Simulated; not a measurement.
Q: GaN in space group P6_3mc (No. 186; Ga on 2a, Ga on 2b, N on 2a, N on 2b) is relaxed with the unnamed program at the HSE06 level (PAW). What lattice parameters of the conventional cell result?

A: a = 3.183 Å, c = 10.370 Å.

Q: Give the free coordinates with the occupied sites.

A: In one choice of origin and axes:

| atom | site | symmetry | x | y | z |
|---|---|---|---|---|---|
| Ga | 2a | 3m. | 0.0000 | 0.0000 | 0.0006 |
| Ga | 2b | 3m. | 0.3333 | 0.6667 | 0.2503 |
| N | 2a | 3m. | 0.0000 | 0.0000 | 0.3125 |
| N | 2b | 3m. | 0.3333 | 0.6667 | 0.0623 |

Q: Is it a metal or does it have a gap at this level?

A: A gap of 3.10 eV, direct.

The cell is a constructed one: a structure type filled with these elements. Its sites differ from those of the usual phase in this space group: another stacking or structure type. Symmetry was held in the HSE06 relaxation; its stability against distortions is not shown here. The hybrid was solved on a coarse mesh, the path and, where they were found, the r²SCAN edge points; its band edges are the extreme levels among these. Spin–orbit coupling is left out wherever it is not named.

Potentials: the later of the program's two PAW sets.
